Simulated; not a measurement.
**antiNiAs-structured EuSb**

Computed with an electronic-structure code (plane waves, PAW, 420 eV cutoff): PBE+U (U_eff = 6 eV on Eu 4f), scalar-relativistic, collinear spin, Γ-centred 8×8×4 mesh, 0.05 eV Gaussian smearing; PAW files: the program's generated set soft_2.

```yaml
crystal:
  lattice:
    - [5.02714, 0.00000, 0.00000]
    - [-2.51357, 4.35363, 0.00000]
    - [0.00000, 0.00000, 6.62981]
  atoms:
    - { symbol: Eu, position: [0.33333, 0.66667, 0.25000] }
    - { symbol: Eu, position: [0.66667, 0.33333, 0.75000] }
    - { symbol: Sb, position: [0.00000, 0.00000, 0.00000] }
    - { symbol: Sb, position: [0.00000, 0.00000, 0.50000] }
```

This is a trial structure: such lanthanide and actinide compounds mostly take the rock-salt structure.

Magnetic state: ferromagnetic, site spin moments Eu 6.91; Sb -0.13 μB.

The cell above was scaled in volume, and shape and atoms were relaxed at each volume within its symmetry. Energies are counted from the cell above.

Cell and atoms are those of this level's equilibrium.

```
V (Å³/atom)  ΔE (meV/atom)  P from the stress (GPa)
     34.280          12.72                     2.15
     34.825           6.53                     1.50
     35.550           1.57                     0.71
     36.276           0.00                     0.00
     37.001           1.51                    -0.64
     37.727           5.76                    -1.22
     38.815          16.70                    -1.98
     39.903          32.43                    -2.63
```

Problem. Do the energies and the pressures agree? Compare −ΔE/ΔV between neighbouring points (1 meV/Å³ = 0.1602 GPa) with the mean of their pressures.

Solution. 
```
interval (Å³/atom)  −ΔE/ΔV (GPa)  mean P (GPa)
    34.28 to 34.82           1.8           1.8
    34.82 to 35.55           1.1           1.1
    35.55 to 36.28           0.3           0.4
    36.28 to 37.00          -0.3          -0.3
    37.00 to 37.73          -0.9          -0.9
    37.73 to 38.81          -1.6          -1.6
    38.81 to 39.90          -2.3          -2.3
```
They differ by 0.01 GPa at most.

Problem. What do the two routes give for V0, B0 and B0′?

Solution. A third-order Birch–Murnaghan fit of the energies: V0 = 36.27 Å³/atom, B0 = 34 GPa, B0′ = 4.3. A polynomial of P in ln V, with B = −dP/d ln V at P = 0: V0 = 36.28 Å³/atom, B0 = 34 GPa, B0′ = 4.3.

B0·V0 = 33.8 GPa × 36.27 Å³ = 7.65 eV/atom sets the scale: near the minimum ΔE ≈ ½ B0 V0 x², with x = V/V0 − 1, and a pressure of 0.3 GPa squeezes the volume by about 1 %. At the ends of the curve: x = −5.5 % predicts 11.5 meV/atom and the run gives 12.7; x = +10.0 % predicts 38.4 meV/atom and the run gives 32.4. Compression costs more and expansion less than the parabola says, since the crystal stiffens as it shrinks; B0′ measures that.

Spin–orbit coupling, which matters for such heavy elements, is left out. The run wasn't fully tested for a lower electronic state. Site moments are of spin, integrated over atomic spheres.

Run times: 8 of the runs behind this (inputs of 4 atoms) took 46 to 90 s of wall time each (median 52 s), on 2 threads of Arm Neoverse V2. Launch command: `dft run input.yaml --threads 2 --pin off --max-ram 2662MiB --backend cpu --events-out ev --progress --plain --runs-dir out`. The hosts were shared with other jobs. The program was a development build.
